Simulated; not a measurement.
# CuSn under compression and expansion

```
Cu Sn
1.0
     4.19000    0.00000    0.00000
    -2.09500    3.62865    0.00000
     0.00000    0.00000    5.08600
Cu Sn
2 2
Direct
  0.00000 0.00000 0.00000
  0.00000 0.00000 0.50000
  0.33333 0.66667 0.25000
  0.66667 0.33333 0.75000
```

The conventional cell has a = 4.190 Å, b = 4.190 Å, c = 5.086 Å, α = 90.00°, β = 90.00°, γ = 120.00°. Around Cu (atom 1) lie 2 Cu at 2.54 Å and 6 Sn at 2.73 Å. Sn (atom 3) is surrounded by 6 Cu at 2.73 Å.

The cell comes from COD entry 9008892, which wasn't checked; take it as a given geometry.

Spin–orbit coupling is left out, though it moves levels of the heavy atoms by tenths of an eV or more.

Levels of theory: DFT, PBEsol, all-electron LAPW, scalar-relativistic; DFT, PBEsol, PAW with the program's default frozen-core files, scalar-relativistic.

For LAPW: a Γ-centred 11×11×8 k mesh, Fermi–Dirac smearing of 0.08 eV, basis error target 0.5 meV/atom, no spin polarisation. PAW takes a cutoff of 420 eV at this cell (files made with PBE, cores remade for this functional). The runs share mesh, smearing and spin set-up. Plane-wave (PAW) pressures include the program's estimate of the Pulay term.

The cell above is scaled evenly, with fractional coordinates and shape held.

```json
{"V/V(cell)": "0.9400", "V (Å³/atom)": "18.172", "P, LAPW (GPa)": "0.58", "P, PAW (GPa)": "0.60"}
{"V/V(cell)": "0.9600", "V (Å³/atom)": "18.559", "P, LAPW (GPa)": "-1.31", "P, PAW (GPa)": "-1.30"}
{"V/V(cell)": "0.9800", "V (Å³/atom)": "18.945", "P, LAPW (GPa)": "-2.98", "P, PAW (GPa)": "-2.97"}
{"V/V(cell)": "0.9900", "V (Å³/atom)": "19.139", "P, LAPW (GPa)": "?", "P, PAW (GPa)": "?"}
{"V/V(cell)": "1.0000", "V (Å³/atom)": "19.332", "P, LAPW (GPa)": "-4.44", "P, PAW (GPa)": "-4.44"}
{"V/V(cell)": "1.0100", "V (Å³/atom)": "19.525", "P, LAPW (GPa)": "-5.11", "P, PAW (GPa)": "-5.10"}
{"V/V(cell)": "1.0200", "V (Å³/atom)": "19.719", "P, LAPW (GPa)": "-5.73", "P, PAW (GPa)": "-5.73"}
{"V/V(cell)": "1.0400", "V (Å³/atom)": "20.105", "P, LAPW (GPa)": "-6.86", "P, PAW (GPa)": "-6.86"}
{"V/V(cell)": "1.0600", "V (Å³/atom)": "20.492", "P, LAPW (GPa)": "-7.84", "P, PAW (GPa)": "-7.84"}
```

Task: Fill in the row V/V(cell) = 0.9900.

Result: P, LAPW (GPa) = -3.74, P, PAW (GPa) = -3.73.

Task: What do Birch–Murnaghan fits to the pressures give?

Result: LAPW: V0 = 18.29 Å³/atom, B0 = 92 GPa, B0′ = 5.1; PAW: V0 = 18.29 Å³/atom, B0 = 92 GPa, B0′ = 5.1.

PAW's V0 lies 0.02 % from the all-electron value and its B0 0.1 %. With shape and internal coordinates held, B0 is an upper bound to the relaxed modulus.

Time and hardware: 18 timed runs behind this (inputs of 4 atoms) needed 13 s to 3.5 min of wall time each (median 76 s), on one thread of Arm Neoverse V1 or Arm Neoverse V2. Launch command: `dft run input.yaml --threads 1 --pin off --max-ram 4096MiB --backend cpu --events-out ev --progress --plain --runs-dir out`. The hosts were shared, and the program was a development build.
